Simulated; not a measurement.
BeSe:
```
CELL_PARAMETERS angstrom
      0.00000     2.58091     2.58091
      2.58091     0.00000     2.58091
      2.58091     2.58091     0.00000
ATOMIC_POSITIONS crystal
  Se 0.75000 0.75000 0.75000
  Be 0.00000 0.00000 0.00000
```

Relaxed with r²SCAN.

**Question.** Map the electron localisation function on the plane through (0.750, 0.750, 0.750) spanned by u = [1, 0, 0] and v = [-1, 1, 1] in lattice vectors, from r²SCAN in a plane-wave PAW code.

**Answer.** x is the fraction of u, y of v (the angle between them is 90°; rows are the nearest grid lines); atoms in the plane: Se at (0.00, 0.00), Be at (0.50, 0.25).
```
| .=#%%%*-.-*%%%#=. |
|.:+#%%#+:.:+#%%#+:.|
|=+*%%#*-. .-*#%%*+=|
|##%%#*+:   :+*#%%##|
|%%%#*=:     :=*#%%%|
|###*=:       :=*###|
|**+-:         :-+**|
|--:.           .:--|
|..               ..|
|                   |
|                   |
|       .....       |
|     ..:::::..     |
|     ..::-::..     |
|    ...:::::...    |
|.......     .......|
|-----:.     .:-----|
|****+=.     .=+****|
|#%%%%#=     =#%%%%#|
|%%%@@@%-   -%@@@%%%|
|##%@@@@%-:-%@@@@%##|
|=+#@@@@#=-=#@@@@#+=|
|.:+%@@%#=:=#%@@%+:.|
| .=#%%%*-.-*%%%#=. |
```
Scale: ten equal steps from 0.000 (start of ' ') to 0.905 (end of '@'), in the order ' .:-=+*#%@'; x runs from 0.000 to 1.00, y from 0.000 (bottom) to 1.00 (top).

The density is the valence pseudo-density with augmentation charge, so density and ELF within about 1 Å of a nucleus are not all-electron values.

Space group F-43m (zinc blende). The r²SCAN relaxation kept the symmetry of its start; phonons on a q-mesh show no instability.

Potentials: the later of the program's two PAW sets.
